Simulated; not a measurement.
BeAu in space group P2_13 (No. 198; Be on 4a, Au on 4a) at seven volumes, DFT-PBEsol with PAW potentials, atoms relaxed in a fixed cubic cell at each. One row is withheld.

| V (Å³/atom) | P (GPa) |
|---|---|
| 11.503 | 19.59 |
| 11.882 | 11.91 |
| 12.261 | 5.46 |
| 12.640 | 0.00 |
| 13.019 | -4.59 |
| 13.399 | -8.40 |
| 13.778 | ? |

### Question
Fit the shown pressures and predict the withheld one.

### Answer
Third-order Birch–Murnaghan: P = (3/2)B₀(x^(7/2) − x^(5/2))[1 + (3/4)(B′ − 4)(x − 1)] with x = (V₀/V)^(2/3). Least squares on the six rows gives V₀ = 12.641 Å³/atom, B₀ = 165.9 GPa, B′ = 4.76. At V = 13.778, x = 0.9442 and P = -11.65 GPa. The run itself gave -11.59 GPa.

The workflow started from a Materials Project entry (that database holds measured and hypothetical structures alike); the Crystallography Open Database files this formula in space group No. 198, but the cells were not matched. Its standing as an ambient phase is unchecked. Symmetry was held in the PBEsol relaxation; its stability against distortions is not shown here. Scalar-relativistic: spin–orbit coupling is off unless named, which matters more the heavier the elements.

Potentials: the later of the program's two PAW sets.
